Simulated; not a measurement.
BP: hexagonal, a = 3.2765 Å, b = 3.2765 Å, c = 7.0048 Å, α = 90.00°, β = 90.00°, γ = 120.00°.

**Question.** Compute d for (3 -2 0) and (-2 3 3) and their interplanar angle.

**Answer.** d(3 -2 0) = 1.072 Å, d(-2 3 3) = 0.975 Å, angle between normals 135.6°; both lie in the zone [-6 -9 5].

**Question.** Compute d for (110) and (1 3 -1) and their interplanar angle.

**Answer.** d(110) = 1.638 Å, d(1 3 -1) = 0.782 Å, angle between normals 17.3°; both lie in the zone [-1 1 2].

**Question.** Compute d for (1 3 -1) and (123) and their interplanar angle.

**Answer.** d(1 3 -1) = 0.782 Å, d(123) = 0.975 Å, angle between normals 31.5°; both lie in the zone [11 -4 -1].

The structure was relaxed: r2SCAN, not spin-polarised, no dispersion term. These elements were put into this structure type; it need not be a real phase. Analysis: spglib and pymatgen, 0.01 Å.
